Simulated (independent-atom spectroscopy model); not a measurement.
**Li₃Mn₃CoO₈: photoelectron survey**

Material: Li₃Mn₃CoO₈, density 4.185 g/cm³ (from a DFT-relaxed cell). Simulated survey. Each area is atoms × Dirac-Hartree-Slater cross section × dipole angular factor (unpolarised light) × TPP-2M mean free path, with flat transmission and tabulated elemental binding energies, so there are no chemical shifts. The TPP-2M gap parameter is set to 0, which shortens the paths if the solid is an insulator. Listed are full shells bound by more than 14 eV, with kinetic energy above 150 eV and area above 1 % of the strongest (a doublet is listed only if both partners pass the cuts on binding and kinetic energy, and then whole if its stronger partner passes 1 %); Auger lines and the 2s levels of N, O and F are left out, and shallow levels are bands in real solids.

Input settings:

```yaml
task: "xps"
elements: ["Li", "Mn", "Co", "O"]
counts: [3, 3, 1, 8]
density: 4.185   # g/cm^3
photon_energy: 1486.7   # eV
source_analyser_angle: 45   # deg
valence_electrons: 81
tpp_gap_parameter: 0.0   # eV
```

Conditions: photon energy 1486.7 eV, 45° between source and analyser.

```
binding energy (eV)  assignment  relative intensity
               47.2       Mn 3p                23.7
               58.9    Co 3p3/2                 7.0
               59.9    Co 3p1/2                 3.6
               82.3       Mn 3s                10.2
              101.0       Co 3s                 4.1
              532.0        O 1s                87.6
              638.7    Mn 2p3/2               100.0
              649.9    Mn 2p1/2                51.4
              769.1       Mn 2s                39.0
              778.1    Co 2p3/2                40.2
              793.2    Co 2p1/2                20.5
              925.1       Co 2s                12.5
```

No peak is listed for Li: its lines are not excited, lie outside the range or fall under the cut.
